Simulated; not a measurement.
La2CuO4 in space group I4/mmm (No. 139; La on 4e, Cu on 2a, O on 4c, O on 4d) at seven volumes, DFT-PBEsol with PAW potentials, shape and atoms relaxed at each. One row is withheld.

```tsv
V (Å³/atom)	P (GPa)
12.745	16.14
13.165	9.85
13.585	4.51
14.006	0.00
14.426	-3.81
14.846	?
15.266	-9.76
```

Fit the shown pressures and predict the withheld one.

Third-order Birch–Murnaghan: P = (3/2)B₀(x^(7/2) − x^(5/2))[1 + (3/4)(B′ − 4)(x − 1)] with x = (V₀/V)^(2/3). Least squares on the six rows gives V₀ = 14.006 Å³/atom, B₀ = 137.9 GPa, B′ = 4.56. At V = 14.846, x = 0.9619 and P = -7.03 GPa. The run itself gave -7.04 GPa.

The workflow started from a Materials Project entry (that database holds measured and hypothetical structures alike); the Crystallography Open Database copy checked does not list it. COD files the formula under space group No. 64, 69. Whether it is the stable phase at ambient conditions was not checked. The cell was relaxed with PBEsol under the symmetry of its start; its stability against distortions is not shown here. No spin polarisation was allowed. No Hubbard U is applied. Scalar-relativistic: spin–orbit coupling is off unless named, which matters more the heavier the elements.

Potentials: the later of the program's two PAW sets.
